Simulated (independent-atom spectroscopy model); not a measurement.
Neutron scattering length density of CsMgPO₄

Material: CsMgPO₄, density 3.339 g/cm³ (from a DFT-relaxed cell). Computed from tabulated neutron scattering lengths and cross sections; absorption goes as the wavelength, and magnetic scattering is left out.

Input settings:

```yaml
task: "neutron"
elements: ["Cs", "Mg", "P", "O"]
counts: [1, 1, 1, 4]
density: 3.339   # g/cm^3
wavelength: 1.798   # A
hydrogen: "none present"
```

Wavelength 1.798 Å.

| Quantity | Value |
| --- | --- |
| Scattering length density | 3.12 × 10⁻⁶ Å⁻² |
| Critical q | 0.0125 Å⁻¹ |
| Absorption coefficient | 0.233 cm⁻¹ |
| Incoherent coefficient | 0.00235 cm⁻¹ |
| N × coherent cross section (no crystal structure) | 0.220 cm⁻¹ |
| 1/e length, absorption and incoherent | 42.5 mm |
| X-ray scattering length density at Cu Kα (rₑNΣf₁, Henke) | 25.6 × 10⁻⁶ Å⁻² |
